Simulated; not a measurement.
In a very short channel light carriers are fast but leak by tunnelling from source to drain; heavy ones do the reverse.

The reference row is monolayer MoS2 (P-6m2). Channel length 5 nm, a square barrier of 0.3 eV, transport along x; k_BT = 0.02585 eV. In monolayer P x is the long (armchair) axis, in the Pmn2₁ sheets the short (zigzag) one, so the ranking holds for these directions only.

Levels of theory: gap, electron mass along x, electron mass along y, hole mass along x: HSE06, full bands of the free sheet, 300 K. Band-transport values of all rows: cell and atoms relaxed with PBE.

Runs started from generated or typed cells of the structure named: monolayer WS2 (P-6m2); monolayer MoS2 (P-6m2); monolayer GeSe (Pmn2₁); monolayer P (Pmna); monolayer GeS (Pmn2₁); monolayer InSe (P-6m2); monolayer SnS (Pmn2₁); monolayer SnSe (Pmn2₁). Spin–orbit coupling is left out unless named; no shift is given for monolayer WS2 (P-6m2), monolayer MoS2 (P-6m2), monolayer GeSe (Pmn2₁), monolayer GeS (Pmn2₁), monolayer InSe (P-6m2), monolayer SnS (Pmn2₁), monolayer SnSe (Pmn2₁).

Model: v = √(2k_BT/πm) = 0.538×10⁷ cm/s/√m; attenuation = 0.8686 × 5.123 nm⁻¹ × √(mφ) × L; anisotropy = m_y/m_x (over 1 adds states across the channel).

| crystal | E_g (eV) | electron mass along x (mₑ) | electron mass along y (mₑ) | hole mass along x (mₑ) | injection velocity (10⁷ cm/s) | tunnelling attenuation (decades) | mass anisotropy |
|---|---|---|---|---|---|---|---|
| monolayer WS2 (P-6m2) | 2.28 | 0.29 | 0.29 | 0.45 | (withheld) | (withheld) | (withheld) |
| monolayer MoS2 (P-6m2), reference | 2.13 | 0.41 | 0.41 | 0.68 | 0.84 | 7.8 | 1.00 |
| monolayer GeSe (Pmn2₁) | 1.57 | 0.22 | 0.15 | 0.22 | (withheld) | (withheld) | (withheld) |
| monolayer P (Pmna) | 1.58 | 0.18 | 1.1 | 0.17 | 1.27 | 5.2 | 6.11 |
| monolayer GeS (Pmn2₁) | 2.48 | 0.55 | 0.24 | 1.1 | 0.73 | 9.0 | 0.44 |
| monolayer InSe (P-6m2) | 2.15 | 0.20 | 0.20 | 3.7 | 1.20 | 5.4 | 1.00 |
| monolayer SnS (Pmn2₁) | 2.08 | 0.22 | 0.20 | 0.27 | 1.15 | 5.7 | 0.91 |
| monolayer SnSe (Pmn2₁) | 1.37 | 0.15 | 0.14 | 0.14 | 1.39 | 4.7 | 0.93 |

Question: What belongs in the gaps?

Answer: 
- monolayer GeSe (Pmn2₁): v = 0.538/√0.22 = 1.15 × 10⁷ cm/s; tunnelling attenuation: 0.8686 × 5.123 × √(0.22 × 0.3) × 5 = 5.7 decades; mass anisotropy: 0.15/0.22 = 0.68.
- monolayer WS2 (P-6m2): v = 0.538/√0.29 = 1.00 × 10⁷ cm/s; tunnelling attenuation: 0.8686 × 5.123 × √(0.29 × 0.3) × 5 = 6.6 decades; mass anisotropy: 0.29/0.29 = 1.00.

By injection velocity (highest first): monolayer SnSe (Pmn2₁) (1.39 ± 0.083), monolayer P (Pmna) (1.27 ± 0.076) ≈ monolayer InSe (P-6m2) (1.20 ± 0.072) ≈ monolayer GeSe (Pmn2₁) (1.15 ± 0.069) ≈ monolayer SnS (Pmn2₁) (1.15 ± 0.069), monolayer WS2 (P-6m2) (1.00 ± 0.060), monolayer MoS2 (P-6m2) (0.84 ± 0.050), monolayer GeS (Pmn2₁) (0.73 ± 0.044). The ± follows from allowances picked for this note (electron mass along x 12 %), carried to first order and added in quadrature; ≈ joins neighbours closer than their two ± added in quadrature. At the edge of that rule, so that a last digit could turn the call: monolayer SnSe (Pmn2₁) and monolayer P (Pmna). 6 of the 7 others clearly beat the reference on this figure.

Gaps of free sheets are far larger in many-body theory, and substrates screen them again. Contacts, which limit most such devices, are not treated. Rows are free-standing perfect sheets; whether each has been made was not checked. The rows are a sample and no shortlist: familiar crystals first, some related and some not, whatever their agreement with measurement; tables with many equal figures were not kept. Limits of the draw: gap over 0.4 eV, electron mass under 3 mₑ. As a rule kept out of such tables: 4f compounds, open-shell compounds run without a Hubbard term, cells found unstable in the tests at hand, cells close to a higher symmetry, and runs set to a pressure or over 12 % in volume from the crystal's fullest run.
